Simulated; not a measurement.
SiGe (wurtzite, P6_3mc) under volume change, PBEsol (plane waves, PAW), shape and atoms relaxed at each volume.

```csv
V (Å³/atom),E − E(relaxed) (meV/atom),P (GPa),gap on the k-mesh (eV)
19.313,51.7,9.44,0.17
19.949,21.7,5.77,0.24
20.586,5.1,2.65,0.30
21.223,0.0,0.00,0.35
21.859,___,___,___
22.496,___,___,___
23.133,37.1,-5.74,0.17
```

Task: What belongs in the gaps?

Result: 
- 22.496, E − E(relaxed) (meV/atom): 17.4
- 22.496, P (GPa): -4.14
- 22.496, gap on the k-mesh (eV): 0.24
- 21.859, E − E(relaxed) (meV/atom): 4.6
- 21.859, P (GPa): -2.24
- 21.859, gap on the k-mesh (eV): 0.31

Task: What does a third-order Birch–Murnaghan fit give for V₀, B₀ and B′?

Result: V₀ = 21.22 Å³/atom, B₀ = 81.0 GPa, B′ = 4.5.

The first step of the workflow began from a Materials Project structure, measured or hypothetical; the Crystallography Open Database copy checked does not list it. Whether it is the stable phase at ambient conditions was not checked. Symmetry was held in the PBEsol relaxation; its stability against distortions is not shown here. Spin–orbit coupling is left out wherever it is not named.

Potentials: the earlier of the program's two PAW sets. The files were generated under PBE; for other functionals the program regenerates the frozen cores, and for LDA and PBEsol the local potential too.
